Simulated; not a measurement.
# E(M) for CoIr (P-6m2)

```yaml
crystal:
  lattice:
    - [2.67464, 0.00000, 0.00000]
    - [-1.33732, 2.31631, 0.00000]
    - [0.00000, 0.00000, 4.10252]
  atoms:
    - { symbol: Co, position: [0.00000, 0.00000, 0.00000] }
    - { symbol: Ir, position: [0.66667, 0.33333, 0.50000] }
```

Geometry: a structure from the Materials Project; nothing is relaxed.

The runs share PBE, 16×16×10 k mesh, Fermi–Dirac smearing of 0.05 eV. PAW means the program on its default frozen-core files; LAPW is all-electron LAPW. Site moments are integrated in spheres about the atoms, whose radii differ between the methods. Start moments of the first PAW run (μB): Co1 2.

Each run fixes M = N↑ − N↓ with two Fermi levels; the holding field B = (E_F↑ − E_F↓)/2μB is the slope of the free energy against M over μB. Energies count from each method's free run. The held moment starts on the atoms that carry the free run's moments.

The free PAW run: Site moments (μB): Co1 1.60, Ir2 0.27. Cell moment 1.81 μB.

```csv
M (μB/cell),ΔF PAW (meV/cell),ΔF LAPW (meV/cell),"B, PAW (T)","largest site moment, PAW (μB)","pressure, PAW (GPa)"
0.00,+119.8,+121.1,–,0.00,-0.7
0.60,+75.4,+75.8,-1756,0.66,0.1
1.21,+22.6,–,-1162,1.17,?
1.63,+2.4,+2.5,-448,1.48,4.4
1.99,+2.7,+2.5,+534,1.71,6.6
2.26,+18.7,–,?,1.85,8.4
2.72,+96.9,+95.5,+5162,2.06,11.8
```

**Question.** What belongs in the row "1.21", column "pressure, PAW (GPa)"?

**Answer.** 2.3.

**Question.** What belongs in the row "2.26", column "B, PAW (T)"?

**Answer.** +1564.

Against an unpolarised PAW run, spin polarisation gains 59.9 meV per atom; the pressure goes from -0.7 to 5.5 GPa, the usual magnetovolume effect: the magnetic state wants the larger volume.

Separate runs put a uniform field on the spins (g = 2):

```json
{"field (T)": "200", "M PAW (μB/cell)": "1.882", "M LAPW (μB/cell)": "1.886"}
{"field (T)": "1000", "M PAW (μB/cell)": "2.121", "M LAPW (μB/cell)": "2.127"}
{"field (T)": "3000", "M PAW (μB/cell)": "2.530", "M LAPW (μB/cell)": "2.535"}
```

The rows needn't lie on one branch: at M = 0 the run is unmagnetised, so slopes across such rows needn't follow B.

The runs typed with the search for lower states off end where their start leads. Spin–orbit coupling is left out although heavy atoms are present. None of this fixes the real material's magnetic order: only patterns that fit the cell were computed, at zero temperature, with a functional that can overstate moments.

Time and hardware: 21 timed runs behind this (inputs of 2 atoms) took 6.1 s to 2.9 min of wall time each (median 17 s), on one thread of AMD EPYC 9R14 (Zen 4). Launch command: `dft run input.yaml --threads 1 --pin off --max-ram 3072MiB --backend cpu --events-out ev --progress --plain --runs-dir out`. The hosts were shared, so the times are rough. The program was a development build.
